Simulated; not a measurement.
Question: Ni3Ge (Cu3Au type, Pm-3m) is relaxed with PBEsol (plane waves, PAW). What lattice parameters of the conventional cell result?

Answer: a = 3.525 Å.

Question: Is it a metal or does it have a gap at this level?

Answer: No gap at this level.

The first step of the workflow began from a Materials Project structure, measured or hypothetical; the Crystallography Open Database copy checked does not list it. Whether it is the stable phase at ambient conditions was not checked. The cell was relaxed with PBEsol under the symmetry of its start; of distortions, only those at the zone centre were tested. No spin polarisation was allowed. Spin–orbit coupling is left out wherever it is not named.

Potentials: the later of the program's two PAW sets.
